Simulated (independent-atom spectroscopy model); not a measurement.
## Neutron scattering length density of As₂O₅

Material: As₂O₅, density 4.441 g/cm³ (from a DFT-relaxed cell). Calculated from tabulated bound coherent scattering lengths (real part) and cross sections, with absorption scaled as 1/v; nuclear scattering only.

Input settings:

```yaml
task: "neutron"
elements: ["As", "O"]
counts: [2, 5]
density: 4.441   # g/cm^3
wavelength: 1.798   # A
hydrogen: "none present"
```

Wavelength 1.798 Å.

* Scattering length density: 4.91 × 10⁻⁶ Å⁻²
* Critical q: 0.0157 Å⁻¹
* Absorption coefficient: 0.105 cm⁻¹
* Incoherent coefficient: 0.00140 cm⁻¹
* N × coherent cross section (no crystal structure): 0.373 cm⁻¹
* 1/e length, absorption and incoherent: 94.2 mm
* X-ray scattering length density at Cu Kα (rₑNΣf₁, Henke): 34.2 × 10⁻⁶ Å⁻²
